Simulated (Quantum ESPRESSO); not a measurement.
```yaml
crystal:
  lattice:
    - [3.79760, 0.00000, 0.00000]
    - [0.00000, 3.79760, 0.00000]
    - [0.00000, 0.00000, 6.97184]
  atoms:
    - { symbol: Ca, position: [0.00000, 0.50000, 0.81130] }
    - { symbol: Ca, position: [0.50000, 0.00000, 0.18870] }
    - { symbol: H, position: [0.50000, 0.50000, 0.00000] }
    - { symbol: H, position: [0.00000, 0.00000, 0.00000] }
    - { symbol: Cl, position: [0.50000, 0.00000, 0.65587] }
    - { symbol: Cl, position: [0.00000, 0.50000, 0.34413] }
```
The cell was made here from a computed Materials Project entry: strained by +1 % along the unique axis and by -0.5 % across it, atoms relaxed (PBE without dispersion, pw.x of a modified build of Quantum ESPRESSO, symmetry kept). The parent is CaHCl in P4/nmm; whether this form has been observed was not checked. Stability against distortions was not tested.

A lattice sum over point charges, one formal value an element (Ca +2, H -1, Cl -1), with no Sternheimer factor, costs far less than a self-consistent run. Taken along the main axis of each site's self-consistent tensor, it gives:

```json
[
 {"site": "Ca (atoms 1, 2)", "V along that axis, point charges (a.u.)": "0.000"},
 {"site": "Cl (atoms 5, 6)", "V along that axis, point charges (a.u.)": "-0.012"}
]
```

### Question
How do the values of PBE PAW (JTH datasets; density from pw.x of Quantum ESPRESSO, gradients reconstructed from it by a script) compare?

### Answer
```csv
site,"Vzz, PAW (a.u.)",PAW over point charges
Ca,0.113,–
Cl,-0.185,16
```
  Cores are frozen. Against all-electron runs on small test molecules, this scheme's |Vzz| missed by −3 to −9 % on Cl. Ca had no test against all-electron runs.
